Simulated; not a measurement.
Input:

WS$_{2}$:
```
CELL_PARAMETERS angstrom
      3.15411     0.00000     0.00000
     -1.57705     2.73154     0.00000
      0.00000     0.00000    12.14106
ATOMIC_POSITIONS crystal
  W  0.33333 0.66667 0.75000
  W  0.66667 0.33333 0.25000
  S  0.33333 0.66667 0.12030
  S  0.66667 0.33333 0.87970
  S  0.66667 0.33333 0.62030
  S  0.33333 0.66667 0.37970
```

This is the PBE+D3(BJ)-relaxed structure.

Question: All from plane-wave PAW PBE+D3(BJ), unless another level is named. Estimate the Bader charges.

Answer: W +1.36, S -0.68 e.

Question: What about the static dielectric constant ε0 (ions relaxed, cell fixed)?

Answer: 14.2 (xx = yy), 6.66 (zz).

Question: And the Born charges (a third of the trace)?

Answer: W -0.54, S +0.27 e.

Question: Next, the electronic dielectric constant ε∞ (DFPT)?

Answer: 14.1 (xx = yy), 6.63 (zz).

Space group P6_3/mmc. The cell was relaxed with PBE+D3(BJ) under the symmetry of its start; phonons on a q-mesh show no instability. The run is not spin-polarised. Scalar-relativistic: spin–orbit coupling is off unless named, which matters more the heavier the elements.

Potentials: the later of the program's two PAW sets.
